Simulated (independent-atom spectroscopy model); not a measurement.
X-ray optical constants of BaTl₃

Material: BaTl₃, density 9.252 g/cm³ (from a DFT-relaxed cell). Computed refractive index n = 1 − δ + iβ (Henke tables, independent atoms, no near-edge structure). The attenuation length counts photoabsorption alone, and no critical angle is given where β exceeds 0.3 δ.

```
hν (eV)          δ          β  attenuation length (μm)  critical angle (°)
    155  1.991e-02  4.276e-03                    0.149                11.4
    277  3.697e-03  3.800e-03                   0.0937                   –
  929.7  1.036e-03  6.803e-04                    0.156                   –
 1253.6  6.692e-04  2.930e-04                    0.269                   –
   1940  2.876e-04  7.557e-05                    0.673                1.37
 2293.2  1.799e-04  4.364e-05                    0.986                1.09
   3310  1.172e-04  4.388e-05                    0.679                   –
 8047.8  2.265e-05  2.716e-06                     4.51               0.386
  10900  1.213e-05  9.098e-07                     9.95               0.282
17479.3  4.874e-06  5.270e-07                     10.7               0.179
```

The total electron density is 2.22 per Å³.
